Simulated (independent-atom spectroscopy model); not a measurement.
# X-ray reflectivity of La₂O₃ / SiC / GaN

Simulated: specular X-ray reflectivity by Parratt recursion with Névot-Croce roughness and Henke factors; no beam divergence or background; θ is the grazing angle of incidence, not 2θ. Photon energy 6930.3 eV; layers from the top.

| layer | density (g/cm³) | thickness (nm) | roughness of its top (nm) |
| --- | --- | --- | --- |
| La₂O₃ | 5.63 | 30.5 | 0.3 |
| SiC | 3.19 | 18.8 | 0.59 |
| GaN | 6.15 | substrate | 0.67 |

```
θ (°)  log₁₀ R
 0.07    -0.03
 0.09    -0.04
 0.11    -0.05
 0.13    -0.06
 0.15    -0.07
 0.17    -0.09
 0.19    -0.10
 0.21    -0.12
 0.23    -0.13
 0.25    -0.16
 0.27    -0.18
 0.29    -0.21
 0.31    -0.26
 0.33    -0.33
 0.35    -0.43
 0.37    -0.63
 0.39    -0.74
 0.41    -0.99
 0.43    -1.12
 0.45    -1.07
 0.47    -1.28
 0.49    -1.70
 0.51    -1.64
 0.53    -1.48
 0.55    -1.59
 0.57    -1.86
 0.59    -1.95
 0.61    -1.90
 0.63    -2.03
 0.65    -2.31
 0.67    -2.24
 0.69    -2.02
 0.71    -2.01
 0.73    -2.26
 0.75    -2.72
 0.77    -2.68
 0.79    -2.41
 0.81    -2.39
 0.83    -2.56
 0.85    -2.71
```

The reflectivity stays below one half from 0.33° on. Away from its ends the grid shows 5 minima deeper than 0.02 in log₁₀ R, and log₁₀ R is -2.7 at 0.85°.
